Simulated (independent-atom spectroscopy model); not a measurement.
**Li₅Mn₅Ni₂O₁₂: ion backscattering**

Material: Li₅Mn₅Ni₂O₁₂, density 4.565 g/cm³ (from a DFT-relaxed cell). Simulated ion backscattering from a thin film (Rutherford cross sections with L'Ecuyer screening, mean atomic weights, no energy loss or resonances); ideal resolution, and atoms about as light as the ion give no peak.

Conditions: 1 MeV ⁴He ions, scattering angle 120°.

```tsv
energy (keV)	assignment	relative intensity	kinematic factor	cross section (b/sr)
134	Li	0.90	0.1344	0.0514
464	O	23.1	0.4635	0.547
803	Mn	100.0	0.8033	5.68
815	Ni	50.2	0.8147	7.12
```

Problem. How do the shares of the listed intensity compare with the atomic fractions?

Solution. Mn: 57.4 % of the intensity, 20.8 % of the atoms; Ni: 28.8 % of the intensity, 8.3 % of the atoms; O: 13.3 % of the intensity, 50.0 % of the atoms; Li: 0.5 % of the intensity, 20.8 % of the atoms. The Rutherford cross section grows roughly as Z².
